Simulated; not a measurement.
Input, command and steps of a relaxation.

```yaml
crystal:
  lattice:
    - [3.1859298661, 0.0, 0.0]
    - [-1.592964933, 2.7590961987, 0.0]
    - [0.0, 0.0, 4.5742852185]
  atoms:
    - { symbol: Bi, position: [0.0, 0.0, 0.0] }
    - { symbol: B, position: [0.3333333333, 0.6666666667, 0.5] }
    - { symbol: B, position: [0.6666666667, 0.3333333333, 0.5] }
basis:
  ecutwfc: 420
kpoints:
  mp_grid: { grid: [18, 18, 10] }
hamiltonian:
  xc: pbesol
scf:
  occupations: { method: gaussian, width: 0.1 }
output:
  forces: true
  stress: true
  eigenvalues: true
relax:
  adjacent_minimum: "off"
  f_tol: 0.01
  max_steps: 60
  cell: { stress_tol: 0.1 }
```

```bash
dft run input.yaml --threads 1 --pin off --max-ram 2560MiB --backend cpu --events-out ev --progress --plain --runs-dir out
```

Computed with DFT PBEsol, scalar-relativistic, plane waves, PAW.

Of 7 frames 6 are shown, positions in Å and forces in eV/Å; the SCF threshold varies from step to step. Steps run on the plane waves of an earlier cell, with a Pulay correction in the pressure. The basis is chosen afresh for the last frame, the zero of the energies, and at times for earlier ones too; energy and pressure can step there, also at an unchanged geometry. Where two frames share a geometry here, they differ by under 2 meV/atom and 0.3 GPa. The mark taken_back stands on steps that the optimiser undid.

```xyz
3
Lattice="3.1859 0.0000 0.0000 -1.5930 2.7591 0.0000 0.0000 0.0000 4.5743" Properties=species:S:1:pos:R:3:forces:R:3 pbc="T T T" step=1 free_energy_over_end_meV_per_atom=1.01 pressure_GPa=-0.12
Bi    0.0000    0.0000    0.0000    0.0000    0.0000    0.0000
B     0.0000    1.8394    2.2871    0.0000    0.0000    0.0000
B     1.5930    0.9197    2.2871    0.0000    0.0000    0.0000
3
Lattice="3.1784 0.0000 0.0000 -1.5892 2.7526 0.0000 0.0000 0.0000 4.6414" Properties=species:S:1:pos:R:3:forces:R:3 pbc="T T T" step=2 free_energy_over_end_meV_per_atom=0.24 pressure_GPa=-0.63
Bi    0.0000    0.0000    0.0000    0.0000    0.0000    0.0000
B     0.0000    1.8351    2.3207    0.0000    0.0000    0.0000
B     1.5892    0.9175    2.3207    0.0000    0.0000    0.0000
3
Lattice="3.1615 0.0000 0.0000 -1.5808 2.7380 0.0000 0.0000 0.0000 4.6388" Properties=species:S:1:pos:R:3:forces:R:3 pbc="T T T" step=3 free_energy_over_end_meV_per_atom=0.44 pressure_GPa=1.11 taken_back
Bi    0.0000    0.0000    0.0000    0.0000    0.0000    0.0000
B     0.0000    1.8253    2.3194    0.0000    0.0000    0.0000
B     1.5808    0.9127    2.3194    0.0000    0.0000    0.0000
3
Lattice="3.1733 0.0000 0.0000 -1.5867 2.7482 0.0000 0.0000 0.0000 4.6335" Properties=species:S:1:pos:R:3:forces:R:3 pbc="T T T" step=4 free_energy_over_end_meV_per_atom=0.06 pressure_GPa=0.02
Bi    0.0000    0.0000    0.0000    0.0000    0.0000    0.0000
B     0.0000    1.8321    2.3167    0.0000    0.0000    0.0000
B     1.5867    0.9161    2.3167    0.0000    0.0000    0.0000
3
Lattice="3.1733 0.0000 0.0000 -1.5867 2.7482 0.0000 0.0000 0.0000 4.6335" Properties=species:S:1:pos:R:3:forces:R:3 pbc="T T T" step=5 free_energy_over_end_meV_per_atom=0.00 pressure_GPa=0.02
Bi    0.0000    0.0000    0.0000    0.0000    0.0000    0.0000
B     0.0000    1.8321    2.3167    0.0000    0.0000    0.0000
B     1.5867    0.9161    2.3167    0.0000    0.0000    0.0000
3
Lattice="3.1726 0.0000 0.0000 -1.5863 2.7476 0.0000 0.0000 0.0000 4.6385" Properties=species:S:1:pos:R:3:forces:R:3 pbc="T T T" step=7 free_energy_over_end_meV_per_atom=0.00 pressure_GPa=-0.01
Bi    0.0000    0.0000    0.0000    0.0000    0.0000    0.0000
B     0.0000    1.8317    2.3193    0.0000    0.0000    0.0000
B     1.5863    0.9159    2.3193    0.0000    0.0000    0.0000
```

Time: 55 s on 1 thread of Arm Neoverse V1, on a shared host, peak memory 0.39 GiB.

Spin–orbit coupling is left out, which can shift energies with elements as heavy as these.